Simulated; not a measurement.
Input file of a DFT run on ThTe2 with the program:

```yaml
crystal:
  lattice:
    - [0.0, 3.7987550337, 3.7987550337]
    - [3.7987550337, 0.0, 3.7987550337]
    - [3.7987550337, 3.7987550337, 0.0]
  atoms:
    - { symbol: Th, position: [0.0, 0.0, 0.0] }
    - { symbol: Te, position: [0.25, 0.25, 0.25] }
    - { symbol: Te, position: [0.75, 0.75, 0.75] }
basis:
  ecutwfc: 420
  ecutrho_ratio: 4
kpoints:
  mp_grid: { grid: [8, 8, 8] }
hamiltonian:
  xc: pbesol
scf:
  occupations: { method: gaussian, width: 0.05 }
output:
  forces: true
  stress: true
  eigenvalues: true
```

Launched as:
```sh
dft run input.yaml --threads 4 --pin off --max-ram 8192MiB --backend cpu --events-out ev --progress --plain --runs-dir out
```

The structure was built from a prototype; whether the compound forms in it isn't claimed.

Question: Predict the main results.

Answer: Pressure -3.5 GPa, gap on the mesh 0.78 eV (PBEsol, scalar-relativistic).

Output, machine lines left out:

```
Pseudopotentials: kind: paw
Pseudopotential: Th, paw, valence charge 12, recommended cutoff 420 eV (normal), Th.paw
Pseudopotential: Te, paw, valence charge 16, recommended cutoff 420 eV (normal), Te.paw
Crystal: 3 atoms, lattice volume = 109.636 Å³
Basis set: ecut = 420 eV, 2109 PW (Γ), exchange–correlation on 72×72×72 points (8 copies of the dense FFT grid, shifted against one another)
Bands: 27, of which v1, the nominal top of the filled ones, is band 22 counted from 1 (21 counted from 0)
Symmetry: 48 space group operations
Space group: Fm-3m (ITA 225), of the structure as read, at distance tolerance 4.8e-5 Å
k-points: 29 of 512
Initial density: superposition of atomic densities (neutral atoms: chi_scale 0, normalization atom), corrected by the library's trained network
Initial wavefunctions: pseudopotential atomic-orbital guess
Functional: x = pbesol(κ = 0.804, μ = 0.12346), c = pbesol(β = 0.046)
```

SCF trace (energy estimate counted from the last row):
```tsv
iteration	ΔE (eV)	density residual (eV)
1	0.007	2.71e-2
2	0.005	2.07e-3
3	1.3e-03	4.46e-4
4	2.0e-04	7.95e-5
5	4.5e-05	2.09e-5
6	2.0e-06	7.40e-7
7	0.000	2.84e-8
```

```
SCF 1 converged in 7 iterations: F = -26862.374533 eV  dr2 = 2.84e-8
SCF converged after 7 iterations
Free energy (F): -26862.374533 eV
E sigma→0 (E₀):  -26862.374533 eV
Fermi energy:    9.696009 eV
--- Per-component energies (eV) ---
  E_band       = -561.194204
  E_kinetic    = 585.660439
  E_local      = -3214.571219  (includes V_loc(G=0)·N_el)
  E_nonlocal   = -453.028295
  E_hartree    = 1858.536109
  E_xc         = -631.648150
  E_vxc        = -384.833838  (∫ρ·V_xc dr)
  E_paw        = -21045.588668  (= ΣΔE_a)
  E_vpaw       = -811.496215  (= ΣTr[D̂ρ^β])
  E_aug_tail   = -0.000335  (compensation charges beyond the density's cutoff)
  E_ewald      = -3962.621374
  E_core_change = 0.886959  (= ΣΔE_core)
  E_smearing   =  0.000000  (= −TS)
--- Forces (eV/Å), atoms counted from 1 ---
  atom   1  Th     0.00000000     0.00000000     0.00000000
  atom   2  Te     0.00000000     0.00000000     0.00000000
  atom   3  Te     0.00000000     0.00000000     0.00000000
--- Stress (GPa, compression-positive) ---
       -3.528451       0.000000       0.000000
        0.000000      -3.528451       0.000000
        0.000000       0.000000      -3.528451
  P = ⅓ Tr σ = -3.5285 GPa (-35.285 kbar)
--- Band table (eV; the first three rows and the last of 29) ---
  k-point 0: bands = ["-30.5999", "-26.5771", "-26.5771", "-26.5771", "-26.5745", "-26.5745", "-26.5727", "-26.5727", "-26.5727", "-26.5619", "-26.5619", "-8.4505", "-8.4505", "-8.4505", "-2.1123", "-0.1092", "5.7062", "5.7062", "5.7062", "8.8842", "8.8842", "8.8842", "10.3843", "10.3843", "11.3179", "11.3179", "11.3179"]
  k-point 1: bands = ["-30.5999", "-26.5769", "-26.5769", "-26.5767", "-26.5740", "-26.5740", "-26.5729", "-26.5728", "-26.5728", "-26.5624", "-26.5624", "-8.4715", "-8.4528", "-8.4528", "-2.0020", "-0.2161", "5.7920", "5.7920", "5.9622", "8.5596", "8.6295", "8.6295", "10.6148", "10.6148", "11.3123", "11.3123", "11.3197"]
  k-point 2: bands = ["-30.5998", "-26.5764", "-26.5764", "-26.5757", "-26.5733", "-26.5733", "-26.5732", "-26.5726", "-26.5726", "-26.5637", "-26.5637", "-8.5209", "-8.4582", "-8.4582", "-1.7216", "-0.4505", "6.0184", "6.0184", "6.5651", "7.8446", "8.2031", "8.2031", "10.9204", "10.9204", "11.1696", "11.2666", "11.2666"]
  k-point 28: bands = ["-30.5995", "-26.5759", "-26.5748", "-26.5748", "-26.5741", "-26.5737", "-26.5735", "-26.5717", "-26.5717", "-26.5647", "-26.5647", "-8.5446", "-8.5446", "-8.4870", "-0.8915", "-0.8915", "5.2019", "5.8405", "7.3829", "7.3829", "8.5007", "9.1724", "10.9197", "10.9347", "11.1545", "11.1545", "11.3118"]
```

Semilocal functionals underestimate band gaps, commonly by a third or more. Scalar-relativistic only: spin–orbit splittings of the heavy atoms' levels are missing.

Run time: the PBEsol single point behind this (3 atoms in its input) took 12 s (wall time) on 4 threads (processor not recorded). The program was a development build.
